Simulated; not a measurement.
TlCl (CsCl type)

```xyz
4
Lattice="7.8001 0.0000 0.0000 3.9001 3.9001 0.0000 0.0000 0.0000 3.9001" Properties=species:S:1:pos:R:3 pbc="T T T"
Tl     0.0000     0.0000     0.0000
Tl     3.9001     0.0000     0.0000
Cl     9.7502     1.9500     1.9500
Cl     5.8501     1.9500     1.9500
```

A phonon eigenvector at M = (0.5, 0.5, 0.0) is frozen into this cell: atom i moves by Q times the vector below, so Q is the largest atomic displacement, in Å. The cell is held. (q is in reciprocal vectors of the primitive cell; the cell shown is doubled to hold the pattern.)

| atom | x | y | z |
|---|---|---|---|
| Tl1 | 0.000 | 0.000 | 1.000 |
| Tl2 | 0.000 | 0.000 | -1.000 |

Atoms not listed stay in place.

Calculation: PBE (plane waves to 420 eV, PAW, scalar-relativistic). k mesh 9×9×9 (Γ-centred), Fermi-Dirac smearing 0.05 eV. Energies are smeared free energies. Spin-orbit coupling is left out, though Tl is heavy. TlCl was relaxed with its symmetry unable to fall. ΔE is measured from the undisplaced structure.

| Q (Å) | ΔE (meV/cell) |
|---|---|
| -0.660 | withheld |
| -0.550 | 22.1 |
| -0.440 | -2.7 |
| -0.330 | -9.9 |
| -0.220 | -7.3 |
| -0.110 | -2.3 |
| 0.000 | 0.0 |
| 0.110 | -2.3 |
| 0.220 | -7.3 |
| 0.330 | -9.9 |
| 0.440 | -2.7 |
| 0.550 | 22.1 |
| 0.660 | withheld |

Problem. Fit an even polynomial form (powers 2, 4, 6) to the given rows and predict ΔE at Q = 0.660.

Solution. Least squares on the 11 given rows: ΔE = (-201.9)·Q² + (1081)·Q⁴ + (-568.3)·Q⁶, in meV/cell with Q in Å; root-mean-square residual 0.01 meV/cell. At 0.660 the fit gives 70.2 meV/cell; the calculation gives 71.8 meV/cell, so the extrapolation is off by -1.6 (-2.2 %). The quadratic term alone would give -87.9 meV/cell: it is negative, as the undisplaced cell is unstable along this move.

(A displaced cell: forces are minus the slopes of the energy, force constants its curvatures, and phonons follow from these.)
